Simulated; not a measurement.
The relaxed structure here is a generated cell of TiB2: the first start was made by placing the elements on the sites of a structure type, and the end was not matched to a known phase here, so it may be hypothetical. Known forms of TiB2 include space group No. 191.

A relaxed structure of TiB$_{2}$. Space group Fddd (No. 70). Level of theory: PBEsol (plane waves to 420 eV, PAW, scalar-relativistic).

Space group Fddd, origin choice 1 (No. 70); a = 4.571 Å, b = 6.174 Å, c = 7.982 Å, α = β = γ = 90.00°

```tsv
atom	site	symmetry	x	y	z
B	16f	.2.	0.0000	0.3681	0.0000
Ti	8a	222	0.0000	0.0000	0.0000
```
(The calculation used a cell of 6 atoms; values per cell refer to that cell.)

* **Volume per atom**: 9.39 Å³
* **Band gap**: no gap (metallic)
* **Density of states at the Fermi level**: about 0.32 states/eV/atom (0.05 eV Fermi–Dirac broadening, 14×14×14 k-mesh)
* **Shortest distances**: B–B 1.63 Å; B–Ti 2.27 Å; Ti–Ti 2.77 Å
* **k-mesh**: 14×14×14

Band energies at high-symmetry points (eV from the Fermi level; labels of this space group; no spin-orbit coupling), from −5 eV up to 2.4 eV:

| point | energies |
|---|---|
| Γ | -4.93 -3.21 -2.88 -2.53 -2.24 -1.93 -1.90 -1.56 0.68 |
| Y | -4.78 -4.78 -4.70 -4.70 -2.05 -2.05 -1.79 -1.79 0.55 0.55 2.20 2.20 |
| T | -4.17 -4.17 -1.17 -1.17 -0.94 -0.94 0.93 0.93 1.11 1.11 |
| Z | -4.57 -4.57 -2.71 -2.71 -2.69 -2.69 -1.12 -1.12 0.73 0.73 1.46 1.46 |
| Σ0 | -4.50 -3.85 -1.43 -1.26 -0.89 -0.63 0.85 0.97 1.11 1.16 |
| U0 | -4.50 -3.85 -1.43 -1.26 -0.89 -0.63 0.85 0.97 1.11 1.16 |
| C0 | -3.13 -3.13 -2.21 -2.21 -1.73 -1.73 1.26 1.26 |
| A0 | -3.13 -3.13 -2.21 -2.21 -1.73 -1.73 1.26 1.26 |

No spin polarisation in the result.

The run could not lower the symmetry of its start; a shaken copy of this end point relaxes with PBEsol to C2/m (No. 12), 0.77 eV/atom lower.
